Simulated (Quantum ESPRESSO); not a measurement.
Quadrupole interaction in Li2CO3

```yaml
crystal:
  lattice:
    - [4.17942, -2.48687, 0.00000]
    - [4.17942, 2.48687, 0.00000]
    - [-2.59691, 0.00000, 5.62306]
  atoms:
    - { symbol: Li, position: [0.75078, 0.64493, 0.83562] }
    - { symbol: Li, position: [0.35507, 0.24922, 0.66438] }
    - { symbol: Li, position: [0.24922, 0.35507, 0.16438] }
    - { symbol: Li, position: [0.64493, 0.75078, 0.33562] }
    - { symbol: C, position: [0.93286, 0.06714, 0.25000] }
    - { symbol: C, position: [0.06714, 0.93286, 0.75000] }
    - { symbol: O, position: [0.67579, 0.32421, 0.25000] }
    - { symbol: O, position: [0.32421, 0.67579, 0.75000] }
    - { symbol: O, position: [0.21130, 0.08340, 0.31342] }
    - { symbol: O, position: [0.91660, 0.78870, 0.18658] }
    - { symbol: O, position: [0.78870, 0.91660, 0.68658] }
    - { symbol: O, position: [0.08340, 0.21130, 0.81342] }
```
The cell was made here from an entry of the Crystallography Open Database (unchecked): atoms relaxed with PBE in the measured cell (PBE without dispersion, pw.x of a modified build of Quantum ESPRESSO, symmetry kept).  Stability against distortions was not tested.

Convention: |Vzz| is the largest principal value, η_Q = (Vxx − Vyy)/Vzz, |C_Q| = |eQVzz/h|. Cores are frozen. Against all-electron runs on small test molecules, this scheme's |Vzz| missed by +9 % on C, −2 to +6 % on O. Where η passes 0.9 the sign of Vzz means little.

Quadrupole moments taken as inputs (sizes, barn, from the tables of PySCF and pymatgen): ⁷Li 0.0401, ¹⁷O 0.0256.

What do the calculations give at each independent site (field gradients by PBE PAW (JTH datasets; density from pw.x of Quantum ESPRESSO, gradients reconstructed from it by a script), 22.5 Ha, k-mesh 6×6×4 through Γ)?


```json
[
 {"site": "Li (atoms 1, 2, 3, 4)", "site symmetry": "1", "Vzz (a.u.)": "under 0.02", "η_Q": "–", "∣C_Q∣ (MHz)": "under 0.19 (⁷Li)"},
 {"site": "C (atoms 5, 6)", "site symmetry": "2", "Vzz (a.u.)": "0.374", "η_Q": "0.14", "∣C_Q∣ (MHz)": "–"},
 {"site": "O1 (atoms 7, 8)", "site symmetry": "2", "Vzz (a.u.)": "-1.245", "η_Q": "0.94", "∣C_Q∣ (MHz)": "7.49 (¹⁷O)"},
 {"site": "O2 (atoms 9, 10, 11, 12)", "site symmetry": "1", "Vzz (a.u.)": "1.291", "η_Q": "0.90", "∣C_Q∣ (MHz)": "7.77 (¹⁷O)"}
]
```
